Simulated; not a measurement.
A structure of ScF3 relaxed with PBEsol (plane waves to 420 eV, PAW, scalar-relativistic); single points at other levels follow on the same geometry (PAW; HSE06 at 420 eV on a 6×6×6 k-mesh; no spin-orbit coupling). Space group Pm-3m (No. 221).

```
ScF3
1.0
    3.31768     0.00000     0.00000
    0.00000     3.31768     0.00000
    0.00000     0.00000     3.31768
F Sc
3 1
Cartesian
  1.65884   1.65884   0.00000
  0.00000   1.65884   1.65884
  1.65884   0.00000   1.65884
  0.00000   0.00000   0.00000
```

| level | gap (eV) | kind | conduction minimum |
|---|---|---|---|
| PBEsol | 2.05 | indirect | Γ |
| HSE06 | 4.36 | – | Γ |

HSE06 gaps come from a coarse mesh plus a few chosen points, so they may be too large. No spin polarisation in the result.

The run could not lower the symmetry of its start; a shaken copy of this end point relaxes with PBEsol to Pmn2₁ (No. 31), 632 meV/atom lower.
